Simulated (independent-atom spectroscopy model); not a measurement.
# Simulated characterisation of CoPW

Density 12.666 g/cm³ (from a DFT-relaxed cell); formula mass 274 g/mol; mass fractions Co 21.5 %, P 11.3 %, W 67.2 %.

**Ion backscattering.** Calculated for a thin film: kinematic factor at the mean atomic weight, Rutherford cross section in the laboratory frame with L'Ecuyer screening, area = atoms × cross section. Energy loss, isotope splitting and nuclear resonances are left out, resolution is ideal, and atoms about as light as the ion give no peak.

Conditions: 1 MeV ⁴He ions, scattering angle 150°.

```
energy (keV)  assignment  relative intensity  kinematic factor  cross section (b/sr)
         616           P                 4.1            0.6156                  1.30
         776          Co                13.5            0.7758                  4.27
         922           W               100.0            0.9219                  31.6
```

**Neutron scattering length density.** Calculated from tabulated bound coherent scattering lengths (real part) and cross sections, with absorption scaled as 1/v; nuclear scattering only.

Wavelength 1 Å.

```
Scattering length density                                : 3.45 × 10⁻⁶ Å⁻²
Critical q                                               : 0.0132 Å⁻¹
Absorption coefficient                                   : 0.862 cm⁻¹
Incoherent coefficient                                   : 0.179 cm⁻¹
N × coherent cross section (no crystal structure)        : 0.197 cm⁻¹
1/e length, absorption and incoherent                    : 9.60 mm
X-ray scattering length density at Cu Kα (rₑNΣf₁, Henke) : 85.5 × 10⁻⁶ Å⁻²
```
